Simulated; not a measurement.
In₂O₃:
Space group P-3m1 (No. 164); a = b = 3.418 Å, c = 6.054 Å, α = β = 90.00°, γ = 120.00°

```tsv
atom	site	symmetry	x	y	z
In	2d	3m.	0.3333	0.6667	0.2377
O	2d	3m.	0.6667	0.3333	0.3463
O	1a	-3m.	0.0000	0.0000	0.0000
```

Relaxed at zero pressure with r²SCAN+D4 in a plane-wave PAW code.

### Question
The volume is lowered by 9 % and shape and atoms relax at that volume. What pressure results, and how do the axes share the change?

### Answer
18.0 GPa; a -1.4 %, b -1.4 %, c -6.4 %; the energy rises by 56 meV/atom.

### Question
The gap sampled on the k-mesh is 1.34 eV before. And after?

### Answer
1.69 eV.

### Question
Give the new structure.

### Answer

Space group P-3m1 (No. 164); a = 3.371 Å, b = 3.371 Å, c = 5.664 Å, α = 90.00°, β = 90.00°, γ = 120.00°

| atom | site | symmetry | x | y | z |
|---|---|---|---|---|---|
| In | 2d | 3m. | 0.3333 | 0.6667 | 0.2386 |
| O | 2d | 3m. | 0.6667 | 0.3333 | 0.3493 |
| O | 1a | -3m. | 0.0000 | 0.0000 | 0.0000 |

The phase is kept; no other phase was compared at this pressure.

The start of the workflow was typed in or built on a structure type; neither database checked (COD, Materials Project) lists it. It is not the phase usual at ambient conditions (space group No. 206). Symmetry was held in the r²SCAN+D4 relaxation. At this level the phase is mechanically unstable. The volume moved by -25 % from the start of the relaxation. Spin–orbit coupling is left out wherever it is not named.

Potentials: the earlier of the program's two PAW sets. The files were generated under PBE; for other functionals the program regenerates the frozen cores, and for LDA and PBEsol the local potential too.
